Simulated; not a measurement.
# Energy landscape near a LiY3 structure

These are results of an electronic-structure code, DFT PBE, scalar-relativistic, plane waves, PAW, not measurements.

Cutoff 420 eV; k points 8×8×8 on the computed 4-atom cell (Γ-centred); Gaussian smearing, width 0.10 eV; no spin polarisation.

Reference cell:

```
CELL_PARAMETERS angstrom
4.91971 0.00000 0.00000
0.00000 4.91971 0.00000
0.00000 0.00000 4.91971
ATOMIC_POSITIONS crystal
Li 0.00000 0.00000 0.00000
Y 0.50000 0.50000 0.00000
Y 0.50000 0.00000 0.50000
Y 0.00000 0.50000 0.50000
```

Each variant moves atoms of this cell by the vectors given, if any (Å), and then applies a symmetric strain (tensor components, Cartesian axes). The reference cell isn't relaxed at this level. Energies are per atom at zero smearing, counted from the lowest variant. Pressure is positive in compression.

1. strain (xx yy zz yz xz xy, %) -1.02 -1.02 -1.02 0.00 0.00 0.00
2. strain (xx yy zz yz xz xy, %) -9.27 -1.24 0.71 -1.38 -0.35 0.84
3. strain (xx yy zz yz xz xy, %) -0.59 -0.59 -0.59 0.00 0.00 0.00

```
variant  ΔE (meV/atom) P (GPa) space group
      1            1.8     1.01        Pm-3m
      2           30.2     3.93          P-1
      3            0.0     0.57        Pm-3m
```

Time and hardware: 3 timed runs behind this (PBE single point; inputs of 4 atoms) took 8.6 to 68 s of wall time each, on one thread (processor not recorded). Launch command: `dft run input.yaml --threads 1 --pin off --max-ram 1331MiB --backend cpu --events-out ev --progress --plain --runs-dir out`. The program was a development build.
